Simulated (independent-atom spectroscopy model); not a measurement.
## Ion backscattering of CsCdCl₃

Material: CsCdCl₃, density 4.153 g/cm³ (from a cell in the Crystallography Open Database). Calculated for a thin film: kinematic factor at the mean atomic weight, Rutherford cross section in the laboratory frame with L'Ecuyer screening, area = atoms × cross section. Energy loss, isotope splitting and nuclear resonances are left out, resolution is ideal, and atoms about as light as the ion give no peak.

Conditions: 2 MeV ⁴He ions, scattering angle 165°.

| energy (keV) | assignment | relative intensity | kinematic factor | cross section (b/sr) |
| --- | --- | --- | --- | --- |
| 1281 | Cl | 28.2 | 0.6403 | 0.377 |
| 1739 | Cd | 76.2 | 0.8693 | 3.06 |
| 1777 | Cs | 100.0 | 0.8883 | 4.01 |

Q: How do the shares of the listed intensity compare with the atomic fractions?

A: Cs: 48.9 % of the intensity, 20.0 % of the atoms; Cd: 37.3 % of the intensity, 20.0 % of the atoms; Cl: 13.8 % of the intensity, 60.0 % of the atoms. The Rutherford cross section grows roughly as Z².
